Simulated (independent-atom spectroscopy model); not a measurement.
Simulated ion backscattering from a thin film (Rutherford cross sections with L'Ecuyer screening, mean atomic weights, no energy loss or resonances); ideal resolution, and atoms about as light as the ion give no peak. Conditions: 2 MeV ⁴He ions, scattering angle 160°.

Question: Which composition gives this spectrum?

```
energy (keV)  relative intensity
         742                 3.2
        1288                 4.8
        1771                30.1
        1796               100.0
```

In this model the signal per atom, relative to the largest, is 0.0159 for the peak at 742, 0.0792 for the peak at 1288, 0.752 for the peak at 1771, 1.00 for the peak at 1796.

A. Nd₅Te₂Cl₃O₁₀
B. Nd₃Te₃ClO₈
C. Nd₃Te₂ClO₁₁
D. Nd₃TeCl₆O₈

Answer: A. Assignments: 742 O, 1288 Cl, 1771 Te, 1796 Nd. Intensity over signal per atom gives O 3.2/0.0159 ≈ 200, Cl 4.8/0.0792 ≈ 60, Te 30.1/0.752 ≈ 40, Nd 100.0/1.00 ≈ 100, in the ratio 10 : 3 : 2 : 5.
